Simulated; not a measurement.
Given:

AlCl$_{3}$:
```yaml
crystal:
  lattice:
    - [2.92250, 5.05823, 0.00000]
    - [-2.92250, 5.05823, 0.00000]
    - [-1.89000, 0.00000, 5.68176]
  atoms:
    - { symbol: Al, position: [0.16656, 0.16656, 0.00000] }
    - { symbol: Al, position: [0.83344, 0.83344, 0.00000] }
    - { symbol: Cl, position: [0.78086, 0.21914, 0.76672] }
    - { symbol: Cl, position: [0.21914, 0.78086, 0.23328] }
    - { symbol: Cl, position: [0.92945, 0.42520, 0.23134] }
    - { symbol: Cl, position: [0.07055, 0.57480, 0.76866] }
    - { symbol: Cl, position: [0.42520, 0.92945, 0.76866] }
    - { symbol: Cl, position: [0.57480, 0.07055, 0.23134] }
```

This is the LDA-relaxed structure. Tensor components refer to the Cartesian frame of this cell.

Question: All from plane-wave PAW LDA, unless another level is named. Estimate the Born charges (a third of the trace).

Answer: Al +2.85, Cl -0.95 e.

Question: What about the static dielectric constant ε0 (ions relaxed, cell fixed)?

Answer: 6.65 (xx), 6.65 (yy), 3.72 (zz).

Space group C2/m. The first step of the workflow began from a Materials Project structure, measured or hypothetical; the Crystallography Open Database files this formula in space group No. 12, but the cells were not matched. Whether it is the stable phase at ambient conditions was not checked. The LDA relaxation kept the symmetry of its start; phonons on a q-mesh show no instability. A crystal of weakly bound layers computed without a dispersion correction: the cell and the soft elastic constants depend strongly on that.

Potentials: the later of the program's two PAW sets.
